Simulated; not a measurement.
NMR crystallography of ZnS with Au replacing Zn: given against relaxed positions

Start: a supercell of ZnS (space group P6_3mc) built from an entry of the Crystallography Open Database (COD) (the entry's cell lengths or inner coordinates differ somewhat from later room-temperature determinations), with all atoms left at the host's positions.

Space group P3m1 (No. 156); a = 7.6240, c = 18.6900 Å, γ = 120.00°.

```
site  Wyckoff  site symmetry       x       y       z
 Zn1       3d            .m.  0.6667  0.8333  0.0000
 Zn2       1c            3m.  0.6667  0.3333  0.0000
 Zn5       3d            .m.  0.6667  0.8333  0.5000
 Zn6       1c            3m.  0.6667  0.3333  0.5000
 Zn9       3d            .m.  0.8333  0.1667  0.1667
Zn12       1b            3m.  0.3333  0.6667  0.1667
Zn13       1a            3m.  0.0000  0.0000  0.6667
Zn14       3d            .m.  0.0000  0.5000  0.6667
  Au       1a            3m.  0.0000  0.0000  0.3333
Zn18       3d            .m.  0.0000  0.5000  0.3333
Zn21       3d            .m.  0.8333  0.1667  0.8333
Zn24       1b            3m.  0.3333  0.6667  0.8333
 S25       3d            .m.  0.6667  0.8333  0.1250
 S26       1c            3m.  0.6667  0.3333  0.1250
 S29       3d            .m.  0.6667  0.8333  0.6250
 S30       1c            3m.  0.6667  0.3333  0.6250
 S33       3d            .m.  0.8333  0.1667  0.2917
 S36       1b            3m.  0.3333  0.6667  0.2917
 S37       1a            3m.  0.0000  0.0000  0.7917
 S38       3d            .m.  0.0000  0.5000  0.7917
 S41       1a            3m.  0.0000  0.0000  0.4583
 S42       3d            .m.  0.0000  0.5000  0.4583
 S45       3d            .m.  0.8333  0.1667  0.9583
 S48       1b            3m.  0.3333  0.6667  0.9583
```

One atom of each set is listed.

Method: Kohn–Sham DFT, PBE, plane waves and PAW, scalar-relativistic, 420 eV cutoff, Γ-centred 3×3×1 k-points, Fermi–Dirac smearing 0.01 eV, cell charge +1.

The largest force at the start is 1.1 eV/Å. Relaxing the ions at fixed cell moves them by 0.118 Å at most (atom 41, S) and 0.042 Å rms.

```tsv
site	moved (Å)	first shell before	first shell after	V_zz before (10²¹ V/m²)	η before
Zn5	0.056	4 S at 2.33–2.34 Å	4 S at 2.32–2.34 Å	-0.75	0.81
Au	0.031	4 S at 2.33–2.34 Å	4 S at 2.42–2.44 Å	-16.66	0.00
Zn18	0.029	4 S at 2.33–2.34 Å	4 S at 2.31–2.34 Å	1.13	0.82
S25	0.008	4 Zn at 2.33–2.34 Å	4 Zn at 2.32–2.35 Å	0.47	0.61
S26	0.057	4 Zn at 2.33–2.34 Å	4 Zn at 2.32–2.34 Å	-0.42	0.00
S29	0.034	4 Zn at 2.33–2.34 Å	4 Zn at 2.32–2.34 Å	0.79	0.31
S33	0.097	3 Zn at 2.33–2.34 Å, 1 Au at 2.33 Å	3 Zn at 2.33–2.34 Å, 1 Au at 2.44 Å	5.83	0.55
S38	0.014	4 Zn at 2.33–2.34 Å	4 Zn at 2.32–2.33 Å	0.35	0.42
S41	0.118	3 Zn at 2.33 Å, 1 Au at 2.34 Å	3 Zn at 2.33 Å, 1 Au at 2.42 Å	0.095	0.00
S42	0.001	4 Zn at 2.33–2.34 Å	4 Zn at 2.31–2.34 Å	-0.52	0.59
```

Task: What are V_zz and η after the relaxation?

Result: 

| site | V_zz after | η after | change of V_zz |
| --- | --- | --- | --- |
| Zn5 | -1.27 | 0.32 | -0.52 |
| Au | -21.1 | 0.00 | -4.45 |
| Zn18 | 1.99 | 0.62 | +0.86 |
| S25 | 0.82 | 0.81 | +0.35 |
| S26 | -1.19 | 0.00 | -0.77 |
| S29 | 0.43 | 0.54 | -0.36 |
| S33 | 6.65 | 0.49 | +0.82 |
| S38 | -0.19 | 0.41 | – |
| S41 | -0.82 | 0.00 | -0.92 |
| S42 | 0.56 | 0.84 | – |

The largest change of V_zz along a kept axis is on Au, from -16.66 to -21.1. In per cent, |V_zz| changes by +27 on Au, +14 on S (all sites that start above 2). Where |V_zz| stays above 0.1 and the axes keep their order, η moves most on Zn5, from 0.81 to 0.32. On Zn21 (not in the table) V_xx and V_yy change places (or their axes turn by over 50°), so the two values of η hide a larger change. V_zz changes sign on S41 (same axis), S48 (same axis) (not all in the table). On S42, S38, S45 (not all in the table) the largest principal value lies along another axis in the second run, so the two V_zz can't be compared directly. The table leaves out 14 of the 24 sites, with |V_zz| up to 1.27; their tensors move by 0.43 at most along any direction. The statements above cover all sites. The host's own positions weren't relaxed first, so part of the change far from the defect can be the host's relaxation.

The run isn't spin-polarised, and a state with spin may lie lower. The defect repeats with the cell of 48 atoms, so it feels its images: sites between two images don't show the values beside a lone defect, and zeros or small values of η there can come from the images' arrangement. S and Zn carry a gradient in the pure host already, so the values there aren't the defect's effect alone. A uniform background compensates the cell's charge. The defect cell has no gap above 0.1 eV on its mesh, so the values can hang on the smearing and the k-mesh. Spin–orbit coupling is left out, which by the program's warning shifts gradients at and beside heavy atoms such as Au by some per cent, and by up to a factor of two.
Before: The neighbours have not yet relaxed around the defect (largest force 1.1 eV/Å), so a real crystal will differ.
After: The relaxation keeps the site symmetry 3m of the start, so the impurity can move only along its axis; a distortion that would localise the partly filled state isn't explored.

Cost: of two timed runs behind this (inputs of 48 atoms), the shorter needed 91 s of wall time and the longer 2.8 min, on 4 threads of Arm Neoverse V1. Launch command: `dft run input.yaml --threads 4 --pin off --max-ram 8192MiB --backend cpu --events-out ev --progress --plain --runs-dir out`. The machines were shared with other jobs. The program was a development build.
